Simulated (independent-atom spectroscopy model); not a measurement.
Calculated for a thin film: kinematic factor at the mean atomic weight, Rutherford cross section in the laboratory frame with L'Ecuyer screening, area = atoms × cross section. Energy loss, isotope splitting and nuclear resonances are left out, resolution is ideal, and atoms about as light as the ion give no peak. Conditions: 2 MeV ⁴He ions, scattering angle 170°.

Question: Which composition gives this spectrum?

| energy (keV) | relative intensity |
| --- | --- |
| 1434 | 30.1 |
| 1525 | 48.9 |
| 1680 | 100.0 |

In this model the signal per atom, relative to the largest, is 0.301 for the peak at 1434, 0.489 for the peak at 1525, 1.00 for the peak at 1680.

A. Zr₂Ti₂Ni
B. ZrTiNi
C. ZrTiNi₂
D. ZrTi₂Ni₉

Answer: B. Assignments: 1434 Ti, 1525 Ni, 1680 Zr. Intensity over signal per atom gives Ti 30.1/0.301 ≈ 100, Ni 48.9/0.489 ≈ 100, Zr 100.0/1.00 ≈ 100, in the ratio 1 : 1 : 1.
